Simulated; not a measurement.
In PBE (plane waves, PAW), CdInNO in the trigonal phase (P3m1; In on 1b, Cd on 1c, O on 1b, N on 1c) relaxes to a = 3.604 Å, c = 5.844 Å. In has 4 nearest neighbours from 2.15 Å (tetrahedral); Cd has 4 nearest neighbours from 2.24 Å (tetrahedral); O has 4 nearest neighbours from 2.15 Å (tetrahedral); N has 4 nearest neighbours from 2.17 Å (tetrahedral). Its formation energy from the elements is -0.45 eV/atom, with no fitted shifts.

Electronic character: no gap, with almost no states at the Fermi level (zero-gap or semimetallic).

The bulk modulus is 107 GPa.

The start of the workflow was typed in or built on a structure type; neither database checked (COD, Materials Project) lists it. Whether it is the stable phase at ambient conditions was not checked. Symmetry was held in the PBE relaxation; whether a distortion lowers the energy is not shown. The references are the lowest solids computed at this level, not always the standard phases (solids in place of the gases). Scalar-relativistic: spin–orbit coupling is off unless named, which matters more the heavier the elements.

Potentials: the earlier of the program's two PAW sets.
